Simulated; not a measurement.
Question: Each is relaxed and computed with an electronic-structure code at the PBE level (PAW). Which is the only metal?
(A) Al3GaAs4, P-4m2 (Pearson symbol tP8)
(B) In3GaSbAs3, Pmm2 (Pearson symbol oP8)
(C) AlGaAs2, P-4m2 (Pearson symbol tP8)
(D) AlGa3As4, P-4m2 (Pearson symbol tP8)

Answer: B, In3GaSbAs3, Pmm2 (Pearson symbol oP8). In3GaSbAs3: metal (PBE wrongly closes the small gaps of InAs-like III–V semiconductors, so a real crystal would likely have a gap); AlGaAs2: gap 0.90 eV (direct); AlGa3As4: gap 0.53 eV (direct); Al3GaAs4: gap 1.27 eV (direct). Typed or built starts, not in the databases checked: In3GaSbAs3, Pmm2 (Pearson symbol oP8); AlGaAs2, P-4m2 (Pearson symbol tP8); AlGa3As4, P-4m2 (Pearson symbol tP8); Al3GaAs4, P-4m2 (Pearson symbol tP8). All cells were relaxed under the symmetry of their starts (and spin orders); stability against distortions was not tested throughout. Scalar-relativistic: spin–orbit coupling is off unless named, which matters more the heavier the elements.

Potentials: the earlier of the program's two PAW sets.
